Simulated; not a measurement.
Relaxed BaGaSnH (space group P3m1):

```yaml
crystal:
  lattice:
    - [4.54414, 0.00000, 0.00000]
    - [-2.27207, 3.93534, 0.00000]
    - [0.00000, 0.00000, 5.32118]
  atoms:
    - { symbol: Ba, position: [0.33333, 0.66667, 0.99641] }
    - { symbol: Ga, position: [0.00000, 0.00000, 0.41499] }
    - { symbol: Sn, position: [0.66667, 0.33333, 0.53942] }
    - { symbol: H, position: [0.00000, 0.00000, 0.09288] }
```

In each cell atom 1 (Ba, nearest neighbour H at 2.673 Å; its periodic images, 4.5 Å or more away, move with it) moves by s·(1.000, 0.000, 0.000) (along Cartesian x), the rest being held.

All values below come from r2SCAN+rVV10 (plane waves to 500 eV, PAW, scalar-relativistic). k mesh 7×7×5 (Γ-centred), Fermi-Dirac smearing 0.05 eV. E stands for the smeared free energy. BaGaSnH was relaxed with its symmetry unable to fall. The zero of ΔE is the undisplaced structure.

```
s (Å)   ΔE (meV/cell)
------  -------------
-0.270          122.8
-0.216       withheld
-0.162           43.5
-0.108           19.2
-0.054            4.8
0.000             0.0
0.054             4.8
0.108            19.2
0.162            43.5
0.216        withheld
0.270           122.8
```

Fit an even polynomial form (powers 2, 4) to the given rows and predict ΔE at s = 0.216.

Least squares on the 9 given rows: ΔE = (1641)·s² + (590.1)·s⁴, in meV/cell with s in Å; root-mean-square residual 0.02 meV/cell. At 0.216 the fit gives 77.8 meV/cell; the calculation gives 77.9 meV/cell, so the interpolation is off by -0.1 (-0.1 %). The quadratic term alone would give 76.6 meV/cell.

(For displaced atoms, the force is minus the slope of the energy, and its curvature is a force constant, which sets phonon frequencies.)
